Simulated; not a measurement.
MoRu3:
Space group Pm-3m (No. 221); a = b = c = 3.809 Å, α = β = γ = 90.00°

| atom | site | symmetry | x | y | z |
|---|---|---|---|---|---|
| Ru | 3c | 4/mm.m | 0.0000 | 0.5000 | 0.5000 |
| Mo | 1a | m-3m | 0.0000 | 0.0000 | 0.0000 |

Relaxed with PBEsol.

Question: Decompose the optical modes at the zone centre into irreducible representations, and say which are infrared and Raman allowed.

Answer: Point group m-3m: Γ_opt = 2T1u + T2u. Infrared: T1u. Raman: none.

Question: Assign frequencies (DFPT, DFT-PBEsol with PAW potentials).

Answer: T1u 130, T2u 154, T1u 176 cm⁻¹.

A made-up cell: these elements were put on the sites of a structure type; neither database checked (COD, Materials Project) lists it. Its standing as an ambient phase is unchecked. The PBEsol relaxation kept the symmetry of its start; whether a distortion lowers the energy is not shown. No spin polarisation was allowed. As this level gives no gap, phonon frequencies hold no LO–TO term and depend on the k-mesh and smearing (Fermi–Dirac, 0.1 eV here).

Potentials: the earlier of the program's two PAW sets. The files were generated under PBE; for other functionals the program regenerates the frozen cores, and for LDA and PBEsol the local potential too.
